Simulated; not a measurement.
BaZrS3:
```cif
data_Ba4S12Zr4
_chemical_formula_sum 'Ba4 Zr4 S12'
_space_group_name_H-M_alt 'Pnma'
_space_group_IT_number 62
_space_group_name_Hall '-P 2ac 2n'
_cell_length_a 7.12908
_cell_length_b 10.02557
_cell_length_c 7.03879
_cell_angle_alpha 90.000
_cell_angle_beta 90.000
_cell_angle_gamma 90.000
loop_
_space_group_symop_operation_xyz
  'x, y, z'
  '-x, -y, -z'
  '-x+1/2, -y, z+1/2'
  'x+1/2, y, -z+1/2'
  'x+1/2, -y+1/2, -z+1/2'
  '-x+1/2, y+1/2, z+1/2'
  '-x, y+1/2, -z'
  'x, -y+1/2, z'
loop_
_atom_site_label
_atom_site_type_symbol
_atom_site_symmetry_multiplicity
_atom_site_Wyckoff_symbol
_atom_site_fract_x
_atom_site_fract_y
_atom_site_fract_z
_atom_site_occupancy
Ba1 Ba 4 c 0.04648 0.25000 0.00982 1
Zr1 Zr 4 b 0.00000 0.00000 0.50000 1
S1 S 4 c 0.00583 0.75000 0.43721 1
S2 S 8 d 0.28858 0.03284 0.28853 1
```

Relaxed with r²SCAN. r²SCAN in a plane-wave PAW code gives a gap of 1.36 eV.

Task: What gap does HSE06 give on the same cell (PAW)?

Result: 1.82 eV, 0.46 eV more. The hybrid was solved on a coarser mesh and at special points; the gap given is the minimum over both.

| k | v1 r²SCAN | c1 r²SCAN | v1 HSE06 | c1 HSE06 |
|---|---|---|---|---|
| Γ | 0.00 | 1.36 | 0.00 | 1.82 |
| X | -0.20 | 2.37 | -0.24 | 2.90 |
| Z | -0.26 | 2.41 | … | … |
| U | -0.01 | 1.47 | … | … |
| Y | -0.17 | 1.53 | … | … |
| S | -0.31 | 2.78 | -0.35 | 3.33 |
| T | -0.27 | 2.72 | -0.29 | 3.28 |
| R | -0.33 | 2.50 | … | … |

Task: Top valence (v1) and lowest conduction level (c1) in eV from each method's valence maximum (which need not be a listed point): supply the withheld HSE06 values.

Result: 
- Z, v1 HSE06: -0.29
- Z, c1 HSE06: 2.95
- R, v1 HSE06: -0.37
- R, c1 HSE06: 3.04
- Y, v1 HSE06: -0.20
- Y, c1 HSE06: 2.00
- U, v1 HSE06: -0.03
- U, c1 HSE06: 1.95

Cost on shared cores: the r²SCAN run (SCF on a 4×3×4 mesh, then bands and DOS) roughly 30 core-minutes, the HSE06 run (SCF on 3×2×3, then a few points) around 40 core-minutes (rough); the tasks are unlike.

The cell was relaxed with r²SCAN under the symmetry of its start. The run is not spin-polarised. Scalar-relativistic: spin–orbit coupling is off unless named, which matters more the heavier the elements.

Potentials: the later of the program's two PAW sets.
